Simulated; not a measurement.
CeSiPt₃:
```xyz
5
Lattice="4.0704 0.0000 0.0000 0.0000 4.0704 0.0000 0.0000 0.0000 5.5471" Properties=species:S:1:pos:R:3 pbc="T T T"
Ce     2.0352     2.0352     4.0485
Si     0.0000     0.0000     0.0364
Pt     2.0352     0.0000     1.3167
Pt     0.0000     2.0352     1.3167
Pt     0.0000     0.0000     3.2686
```

Relaxed with PBE. Special points in fractions of this cell's reciprocal vectors: Γ (0.000, 0.000, 0.000); X (0.000, 0.500, 0.000); M (0.500, 0.500, 0.000); Z (0.000, 0.000, 0.500); R (0.000, 0.500, 0.500); A (0.500, 0.500, 0.500).

Question: List the band energies nearest the Fermi level at these points for the unnamed program at the PBE level (PAW).

Answer: In eV from the Fermi level; about four levels below and three above (degenerate sets whole), none deeper than 8.9 eV; points with the same levels are listed once.

| k | below | above |
|---|---|---|
| Γ | -1.53 -0.27 -0.22 -0.22 | 0.14 0.36 0.36 |
| X | -2.36 -2.36 -2.24 -1.27 | 0.02 0.07 0.28 |
| M | -1.83 -0.96 -0.31 -0.31 | 0.27 0.27 0.40 |
| Z | -2.40 -2.40 -1.63 -0.27 | 0.07 0.19 0.19 |
| R | -2.47 -2.38 -1.75 -1.21 | 0.23 0.27 0.33 |
| A | -1.73 -0.43 -0.43 -0.03 | 0.25 0.25 0.34 |

Space group P4mm. The workflow started from a Materials Project entry (that database holds measured and hypothetical structures alike); the Crystallography Open Database copy checked does not list it. Whether it is the stable phase at ambient conditions was not checked. The PBE relaxation kept the symmetry of its start; its stability against distortions is not shown here. The workflow began spin-polarised and lost its moments. The 4f shell is in the valence. No Hubbard U is applied. Scalar-relativistic: spin–orbit coupling is off unless named, which matters more the heavier the elements.

Potentials: the later of the program's two PAW sets.
